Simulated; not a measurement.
Phonons of a relaxed structure of Y by density-functional perturbation theory (low response-accuracy setting, no LO–TO term) at Γ and zone-boundary points with q components 0 or ½ of the primitive reciprocal vectors. Level of theory: PBEsol (plane waves to 420 eV, PAW, scalar-relativistic). Γ-centred k-mesh 12×12×8, Fermi–Dirac smearing 0.05 eV. The values are rounded to 5 cm⁻¹; in metals and narrow-gap cells they move by 10 % and more with mesh and smearing.

```xyz
2
Lattice="3.5988 0.0000 0.0000 -1.7994 3.1167 0.0000 0.0000 0.0000 5.5878" Properties=species:S:1:pos:R:3 pbc="T T T"
Y      0.0000     2.0778     4.1908
Y      1.7994     1.0389     1.3969
```

Space group P6₃/mmc (No. 194), hcp (Mg type).

```
q            wavenumbers (cm⁻¹; i marks imaginary)
-----------  -------------------------------------
Γ                             0 (×3), 90 (×2), 155
M (½, 0, 0)                  80, 90, 125, 140 (×3)
A (0, 0, ½)                      65 (×4), 110 (×2)
L (½, 0, ½)            90 (×2), 100 (×2), 140 (×2)
```

Q: What do these wavenumbers say about the structure?

A: No instability shows at these points (nothing beyond 15i cm⁻¹, the threshold used here). Other wavevectors were not sampled, so this does not prove stability.

No spin polarisation in the result.
